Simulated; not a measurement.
A generated cell, not matched to a known phase here, of CdCu2Se3: P3m1 (No. 156), hP12; a = 3.8920 Å, b = 3.8920 Å, c = 20.1929 Å, α = 90.00°, β = 90.00°, γ = 120.00°. The numbers are results of PBEsol (plane waves to 420 eV, PAW, scalar-relativistic), not measurements. Element references, the lowest calculated here: Cu (Fm-3m), Cd (P6₃/mmc), Se (P3₁21).

Problem. Give the formation energy of this P3m1 form of CdCu2Se3 from the elements at the level PBEsol.

Solution. -0.19 eV/atom.

A lower structure of this composition may exist.

Static energies, no anion corrections, no zero-point energy. Values are rounded to 0.01 eV/atom. Not shown to be the ambient phase of their composition (a lower form may be missing, and a cell relaxed within its start's symmetry can be a saddle point): CdCu2Se3 (P3m1). The compounds carry no spin polarisation.
